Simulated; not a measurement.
Nb2F2N:
```
CELL_PARAMETERS angstrom
      2.88422     0.00000     0.00000
     -1.44211     2.49781     0.00000
      0.00000     0.00000    38.00000
ATOMIC_POSITIONS crystal
  F  0.33333 0.66667 0.42385
  Nb 0.66667 0.33333 0.46277
  N  0.00000 0.00000 0.50000
  Nb 0.33333 0.66667 0.53723
  F  0.66667 0.33333 0.57615
```
Free-standing layer in the xy plane with vacuum along z and no interaction between images.

Relaxed with r²SCAN+D4.

**Question.** All from plane-wave PAW r²SCAN+D4, unless another level is named. Give the electronic character.

**Answer.** metallic.

**Question.** What about the work function?

**Answer.** 5.13 eV.

**Question.** What about the gap with spin–orbit coupling?

**Answer.** none.

Space group P-3m1 (M2XT2 MXene (fcc sites)-type). The layer was typed in or built on a layer type; whether it exists free-standing was not checked. The cell was relaxed with r²SCAN+D4 under the symmetry of its start; its stability against distortions is not shown here. The workflow began spin-polarised and lost its moments. Spin–orbit coupling is left out wherever it is not named.

Potentials: the later of the program's two PAW sets.
